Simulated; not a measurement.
An unnamed-code run. Input:

Unnamed-code input:
```yaml
crystal:
  lattice:
    - [-1.9226201745, 1.9226201745, 4.3110564111]
    - [1.9226201745, -1.9226201745, 4.3110564111]
    - [1.9226201745, 1.9226201745, -4.3110564111]
  atoms:
    - { symbol: Al, position: [0.5, 0.5, 0.0] }
    - { symbol: Al, position: [0.75, 0.25, 0.5] }
    - { symbol: Al, position: [0.25, 0.75, 0.5] }
    - { symbol: Ti, position: [0.0, 0.0, 0.0] }
kpoints:
  mp_grid: { grid: [15, 15, 15] }
  band_path:
    path:
      - [[0.0, 0.0, 0.0], [0.0, 0.0, 0.5], [0.25, 0.25, 0.25], [0.0, 0.5, 0.0], [0.0, 0.0, 0.0], [0.5, 0.5, -0.5], [0.2997232592, 0.7002767408, -0.2997232592]]  # Γ-X-P-N-Γ-M-S
      - [[-0.2997232592, 0.2997232592, 0.2997232592], [0.0, 0.0, 0.0]]  # S_0-Γ
      - [[0.0, 0.0, 0.5], [-0.0994465184, 0.0994465184, 0.5]]  # X-R
      - [[0.5, 0.5, -0.0994465184], [0.5, 0.5, -0.5]]  # G-M
    npoints: 12
basis: { xc_grid: 2 }
hamiltonian:
  xc: pbe
  pseudopotentials: { kind: paw }
scf:
  n_extra_bands: 8
  convergence: { dr2_threshold: 0.0000000001 }
  occupations: { method: gaussian, width: 0.1 }
checkpoint: { write: metal.run }
output:
  forces: true
  stress: true
  eigenvalues: true
  cutoff_correction: 700 eV
  dos:
    e_range: [-15.0, 12.0]
    de: 0.05
    nscf_kmesh: { grid: [23, 23, 23] }
    projected: { site_lists: { cell: [Al, Ti] } }
```

Output (shortened):

```
Pseudopotentials: kind: paw
Pseudopotential: Al, paw, valence charge 3
Pseudopotential: Ti, paw, valence charge 12
Functional definition: PBE
Crystal: 4 atoms, lattice volume = 63.743 Å³
Basis set: ecut = 420 eV, 1299 PW (Γ), exchange–correlation on 72×72×72 points (8 copies of the dense FFT grid, shifted against one another)
Bands: 19, of which v1, the nominal top of the filled ones, is band 11 counted from 1 (10 counted from 0)
Symmetry: 16 space group operations
Space group: I4/mmm (ITA 139), of the structure as read, at distance tolerance 4.0e-5 Å
k-points: 288 of 3375
Initial wavefunctions: pseudopotential atomic-orbital guess
Eigensolver: davidson
Functional: x = pbe(κ = 0.804, μ = 0.2195149727645171), c = pbe(β = 0.06672455060314922)
SCF iter   1: F=—  HF=-4113.767560 eV  |F-HF|=—  |Δ(HF+E_count)|=         —  Δρ=3.22e-3  dr2=9.55e-3  ethr=1.77e-3  ⟨swp⟩=6.2  Hψ=31274  notcnv=0  defer=4
all-band conjugate gradients solve this SCF's bands
preconditioner: auto → Kerker (q_TF=auto, 2.267 Å⁻¹)
SCF iter   2: F=—  HF=-4113.766537 eV  |F-HF|=—  |Δ(HF+E_count)|=   1.02e-3  Δρ=1.96e-3  dr2=3.87e-3  ethr=4.55e-5  ⟨swp⟩=1.0  Hψ=7776  notcnv=0  defer=6
SCF iter   3: F=—  HF=-4113.766028 eV  |F-HF|=—  |Δ(HF+E_count)|=   5.09e-4  Δρ=3.12e-4  dr2=7.20e-5  ethr=1.84e-5  ⟨swp⟩=1.9  Hψ=5415  notcnv=0  defer=6
SCF iter   4: F=—  HF=-4113.766034 eV  |F-HF|=—  |Δ(HF+E_count)|=   6.27e-6  Δρ=6.62e-5  dr2=3.28e-6  ethr=3.43e-7  ⟨swp⟩=2.6  Hψ=6975  notcnv=0  defer=6
SCF iter   5: F=—  HF=-4113.766035 eV  |F-HF|=—  |Δ(HF+E_count)|=   7.77e-7  Δρ=1.78e-5  dr2=2.34e-7  ethr=1.56e-8  ⟨swp⟩=2.4  Hψ=6518  notcnv=0  defer=6
SCF iter   6: F=—  HF=-4113.766035 eV  |F-HF|=—  |Δ(HF+E_count)|=   6.16e-7  Δρ=2.63e-6  dr2=7.31e-9  ethr=1.11e-9  ⟨swp⟩=2.2  Hψ=7579  notcnv=0  defer=6
SCF iter   7: F=—  HF=-4113.766035 eV  |F-HF|=—  |Δ(HF+E_count)|=   1.08e-9  Δρ=6.15e-7  dr2=4.80e-10  ethr=3.48e-11  ⟨swp⟩=1.1  Hψ=4970  notcnv=0  defer=6
SCF iter   8: F=-4113.766035 eV  HF=-4113.766035 eV  |F-HF|=2.18e-11  |Δ(HF+E_count)|=  5.55e-11  Δρ=1.49e-7  dr2=2.42e-11  ethr=1.00e-12  ⟨swp⟩=7.1  Hψ=22038  notcnv=0
SCF 1 converged in 8 iterations: F = -4113.766035 eV  dr2 = 2.42e-11
NSCF: frozen V_eff on 112 k-points
NSCF: frozen V_eff on 936 k-points
SCF converged after 8 iterations
Free energy (F): -4113.766035 eV
Harris-Foulkes:  -4113.766035 eV  (|F-HF|=2.18e-11)
Internal energy: -4113.757439 eV  (E = F + TS)
E sigma→0 (E₀):  -4113.761737 eV
Entropy (-TS):   -0.008597 eV (-2.149 meV/atom)
Estimated correction to a cutoff of 700 eV: -0.002976 eV
Fermi energy:    9.488157 eV
--- Per-component energies (eV) ---
  E_band       = -154.560497
  E_kinetic    = 343.025795
  E_local      = -1196.720274  (includes V_loc(G=0)·N_el)
  E_nonlocal   = 40.162473
  E_hartree    = 526.173183
  E_xc         = -217.841952
  E_vxc        = -210.371146  (∫ρ·V_xc dr)
  E_paw        = -2450.613100  (= ΣΔE_a)
  E_vpaw       = -183.003619  (= ΣTr[D̂ρ^β])
  E_aug_tail   = 0.000117  (compensation charges beyond the density's cutoff)
  E_ewald      = -1157.943680
  E_smearing   = -0.008597  (= −TS)
  E_closure    =  0.000000  (closes the sum)
  Σ components = -4113.766035   (vs F -4113.766035, Δ=0.00e0)
  [band-id]    e_kinetic+e_local+e_nonlocal+2·e_hartree+e_vxc+e_vpaw+e_augmentation_tail = -154.560288   (vs E_band -154.560497, Δ=2.09e-4)
--- Forces (eV/Å), atoms counted from 1 ---
  atom   1  Al     0.00000000     0.00000000     0.00000000
  atom   2  Al     0.00000000     0.00000000     0.00000000
  atom   3  Al     0.00000000     0.00000000     0.00000000
  atom   4  Ti     0.00000000     0.00000000     0.00000000
  max |Σ_I F_I| component: 1.91e-17 eV/Å
--- Stress (GPa, compression-positive) ---
        0.000268       0.000000       0.000000
        0.000000       0.000268       0.000000
        0.000000       0.000000       0.000964
  P = ⅓ Tr σ = 0.0005 GPa (0.005 kbar)
  The stress holds the Pulay correction. Without it, at fixed plane waves, as pw.x and ABINIT print it: P = -0.0549 GPa
  The stress includes an estimate of the error left by incomplete SCF convergence (largest component -0.0001 GPa).
--- Band table (eV; the first three rows and the last of 288) ---
  k-point 0: bands = ["-46.9882", "-23.3049", "-23.3049", "-23.2284", "-0.5355", "6.6304", "6.8780", "8.1165", "8.2805", "8.2805", "10.3097", "11.2006", "11.2006", "11.7165", "11.8420", "13.2044", "13.2333", "13.2333", "15.6966"]
  k-point 1: bands = ["-46.9881", "-23.3060", "-23.3058", "-23.2283", "-0.4437", "6.7078", "6.8273", "7.9896", "8.0131", "8.2710", "9.8880", "11.3013", "11.3337", "11.5511", "12.1097", "13.1794", "13.3977", "13.6868", "16.0429"]
  k-point 2: bands = ["-46.9878", "-23.3091", "-23.3085", "-23.2278", "-0.1703", "6.6840", "6.9240", "7.3632", "7.7648", "8.2502", "9.0690", "11.3756", "11.4907", "11.5061", "12.4619", "13.1055", "14.0917", "14.6990", "15.0340"]
  k-point 287: bands = ["-46.9881", "-23.3062", "-23.3050", "-23.2310", "1.1023", "1.9988", "7.2119", "8.4477", "8.5572", "9.5805", "10.1338", "10.1977", "10.4493", "12.6684", "14.1538", "15.3992", "15.5018", "15.6246", "15.7797"]
  band table: 19 of 19 bands, residual norms ≤ 1.0e-3 eV
```

Cost: roughly 100 core-seconds on shared cores.

Symmetry was held in the PBE relaxation. No spin polarisation was allowed. Axis ratios of metals converge slowly with the k-mesh, so a and c are less sure than the volume.

Potentials: the later of the program's two PAW sets.

The unnamed code is a plane-wave DFT program.
